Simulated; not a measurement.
The cell whose phonons are given is a generated cell of B: the first start was made by placing the elements on the sites of a structure type, and the end was not matched to a known phase here, so it may be hypothetical.

Phonons of a relaxed structure of B by density-functional perturbation theory (low response-accuracy setting, no LO–TO term) at Γ and zone-boundary points with q components 0 or ½ of the primitive reciprocal vectors. Computed with r2SCAN (plane waves to 500 eV, PAW, scalar-relativistic). Γ-centred k-mesh 20×20×26, Fermi–Dirac smearing 0.05 eV. The values are rounded to 5 cm⁻¹; in metals and narrow-gap cells they move by 10 % and more with mesh and smearing.

```xyz
2
Lattice="2.8739 0.0000 0.0000 -1.4369 2.4888 0.0000 0.0000 0.0000 1.7846" Properties=species:S:1:pos:R:3 pbc="T T T"
B      0.0000     1.6592     1.3987
B      1.4369     0.8296     0.3859
```

Space group P-3m1 (No. 164).

Question: Is this structure dynamically stable at those wavevectors?

Answer: It is dynamically unstable: imaginary modes at M (½, 0, 0) (235i cm⁻¹), A (0, 0, ½) (175i cm⁻¹).

Question: Give the phonon wavenumbers.

Answer: 
```json
[
 {"q": "Γ", "wavenumbers (cm⁻¹; i marks imaginary)": "0 (×3), 255, 775 (×2)"},
 {"q": "M (½, 0, 0)", "wavenumbers (cm⁻¹; i marks imaginary)": "235i, 200i, 285, 535, 680, 705"},
 {"q": "A (0, 0, ½)", "wavenumbers (cm⁻¹; i marks imaginary)": "175i (×2), 485 (×2), 870, 935"},
 {"q": "L (½, 0, ½)", "wavenumbers (cm⁻¹; i marks imaginary)": "390, 560, 570, 590, 865, 890"}
]
```

Question: The atoms are displaced along the most unstable mode at M (½, 0, 0) (largest move 0.15 Å) and cell and atoms are relaxed. What results?

Answer: The pattern moves B by 1.00 (largest amplitude of each element, relative to the largest of all) and lowers the symmetry to P2/m (No. 10) in a cell of 4 atoms. On relaxation it does not go back: it reaches Immm (No. 71), 0.20 eV/atom below the parent; volume +4.9 %.

Space group Immm (No. 71); a = 1.8493 Å, b = 2.8166 Å, c = 5.1392 Å, α = β = γ = 90.00°

```json
[
 {"atom": "B", "site": "4i", "symmetry": "mm2", "x": "0.0000", "y": "0.0000", "z": "0.3329"}
]
```
(The calculation used a cell of 2 atoms; values per cell refer to that cell.)

Question: The atoms are displaced along the most unstable mode at A (0, 0, ½) (one member of a degenerate set) (largest move 0.15 Å) and cell and atoms are relaxed. What results?

Answer: The pattern moves B by 1.00 (largest amplitude of each element, relative to the largest of all) and lowers the symmetry to C2/m (No. 12) in a cell of 4 atoms. On relaxation it does not go back: it reaches C2/m (No. 12), 0.37 eV/atom below the parent; volume +3.1 %.

B has the monoclinic space group C2/m (No. 12), Pearson symbol mS8. Cell: a = 5.601 Å, b = 2.903 Å, c = 3.238 Å, α = γ = 90.00°, β = 92.09°. B1 on 4i is surrounded by 7 B at 1.739–1.872 Å. B2 on 4i is coordinated by 6 B at 1.697–1.872 Å. (Neighbours: up to the widest gap in distance over summed covalent radii, below 1.35, at either atom.)
(The calculation used a cell of 4 atoms; values per cell refer to that cell.)

No spin polarisation in the result.
